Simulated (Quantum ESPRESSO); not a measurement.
```xyz
8
Lattice="0.0000 4.1346 4.1346 4.1346 0.0000 4.1346 4.1346 4.1346 0.0000" Properties=species:S:1:pos:R:3 pbc="T T T"
Na     4.1346     4.1346     4.1346
Sb     0.0000     0.0000     0.0000
F      4.1346     4.1346     6.3779
F      4.1346     4.1346     1.8913
F      6.3779     4.1346     4.1346
F      1.8913     4.1346     4.1346
F      4.1346     6.3779     4.1346
F      4.1346     1.8913     4.1346
```
Geometry: a computed entry of the Materials Project; it was not checked against measured cells. It is NaSbF6 in Fm-3m; whether this form has been observed was not checked. Stability against distortions was not tested. Forces on the atoms reach 0.29 eV/Å at this level.

With PBE (a modified build of Quantum ESPRESSO; gradients by PAW reconstruction on its ground state; JTH PAW datasets, 30 Ha):

```
quantity        PBE
------------  -----
Vzz F (a.u.)  1.673
```

Cores are frozen. Against all-electron runs on small test molecules, this scheme's |Vzz| missed by −6 to +4 % (−29 % in KF) on F. The structure is static (0 K, no zero-point motion).

What does the LDA, on its own JTH datasets and the same geometry, give?


```
quantity        LDA  LDA − PBE
------------  -----  ---------
Vzz F (a.u.)  1.688     +0.015
```

As single numbers, gradients under 0.02 a.u. lie near what cutoff and mesh leave (some 0.003 a.u. in our sweeps).
